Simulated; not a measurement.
# Al2B3N5: balancing the decomposition

The calculation used DFT PBE, scalar-relativistic, plane waves, PAW. All cells share a 420 eV cutoff and Γ-centred k meshes spaced at most about 0.3 Å⁻¹ (2π included). No spin polarisation.

The zero of energy is the elements' standard structures at the same level (N₂ as a molecule); no fitted shifts are applied.

Temperature and zero-point effects are left out. No dispersion correction is applied, so the spacing and binding between layers, chains or molecules are poorly described (Al2B3N5 Cm, BN P6_3/mmc).

A trial structure of Al2B3N5 (reached from: B/Al ordered on a cell of BN; relaxed: space group Cm (No. 8), a = 4.641 Å, b = 14.171 Å, c = 3.831 Å, β = 120.9°) has a formation energy of -0.947 eV/atom. At its composition the lowest mixture among the elements and 6 reference phases computed alike (others may be missing) consists of these:

```tsv
phase	source	ΔE_f (eV/atom)
AlN (P6_3mc)	COD	-1.368
BN (P6_3/mmc)	Materials Project	-1.252
```

**Question.** Write the balanced decomposition and find its energy per atom, per formula unit and per mole of formula units.

**Answer.** Balancing Al, B and N gives Al2B3N5 → 2 AlN + 3 BN. The left side holds 10 atoms, and the products take 4/10 (AlN) and 6/10 (BN) of them. The mixture therefore lies at 4/10 × (-1.368) + 6/10 × (-1.252) = -1.298 eV/atom. The reaction energy is -1.298 − (-0.947) = -0.351 eV/atom. Times 10 atoms that is -3.510 eV per Al2B3N5, and times 96.485 it is -339 kJ per mole of Al2B3N5. Decomposition is downhill, so the trial structure is unstable against this mixture.
